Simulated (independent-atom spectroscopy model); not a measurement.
**X-ray reflectivity of MgF₂ / PbS / NbN / AlAs / InP**

Calculated: specular X-ray reflectivity by Parratt recursion with Névot-Croce roughness and Henke factors; no beam divergence or background; θ is the grazing angle of incidence, not 2θ. Photon energy 8047.8 eV; layers from the top.

```
layer  density (g/cm³)  thickness (nm)  roughness of its top (nm)
 MgF₂             3.01              25                       0.21
  PbS              6.8            4.18                       0.37
  NbN             7.42            27.5                       0.74
 AlAs             3.69            8.01                       0.56
  InP             4.81       substrate                       0.47
```

```
θ (°)  log₁₀ R
 0.07     0.00
 0.09     0.00
 0.11     0.00
 0.13    -0.01
 0.15    -0.01
 0.17    -0.01
 0.19    -0.01
 0.21    -0.01
 0.23    -0.02
 0.25    -0.04
 0.27    -0.13
 0.29    -0.31
 0.31    -0.14
 0.33    -0.16
 0.35    -0.32
 0.37    -0.61
 0.39    -0.89
 0.41    -1.17
 0.43    -0.95
 0.45    -1.86
 0.47    -1.99
 0.49    -2.02
 0.51    -2.50
 0.53    -1.91
 0.55    -2.29
 0.57    -2.77
 0.59    -2.04
 0.61    -2.08
 0.63    -2.76
 0.65    -3.22
 0.67    -2.73
 0.69    -3.36
 0.71    -3.04
 0.73    -2.35
 0.75    -2.37
 0.77    -3.01
 0.79    -2.94
 0.81    -2.57
 0.83    -2.84
 0.85    -3.20
```

The reflectivity stays below one half from 0.35° on. Away from its ends the grid shows 7 minima deeper than 0.02 in log₁₀ R, and log₁₀ R is -3.2 at 0.85°. Above the critical angle this step would barely resolve the fastest fringes.
